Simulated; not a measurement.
ZnGeN2 in space group Pna2_1 (No. 33; N on 4a, Zn on 4a, Ge on 4a, N on 4a) under volume change, the unnamed program at the PBEsol level (PAW), shape and atoms relaxed at each volume.

| V (Å³/atom) | E − E(relaxed) (meV/atom) | P (GPa) | gap on the k-mesh (eV) |
|---|---|---|---|
| 10.297 | 61.2 | 20.97 | 2.35 |
| 10.637 | 25.6 | 12.80 | 2.17 |
| 10.976 | 6.1 | 5.88 | 1.99 |
| 11.316 | 0.0 | 0.00 | 1.81 |
| 11.655 | 5.4 | -4.98 | 1.64 |
| 11.995 | 20.6 | -9.19 | 1.48 |
| 12.334 | 43.9 | -12.76 | 1.32 |

### Question
What does a third-order Birch–Murnaghan fit give for V₀, B₀ and B′?

### Answer
V₀ = 11.32 Å³/atom, B₀ = 180 GPa, B′ = 4.5.

### Question
How does the gap respond to pressure near equilibrium?

### Answer
dE_g/d ln V ≈ -5.7 eV, so dE_g/dP = −(dE_g/d ln V)/B₀ ≈ 32 meV/GPa (for the gap sampled on this mesh).

The PBEsol relaxation kept the symmetry of its start. Scalar-relativistic: spin–orbit coupling is off unless named, which matters more the heavier the elements.

Potentials: the later of the program's two PAW sets.
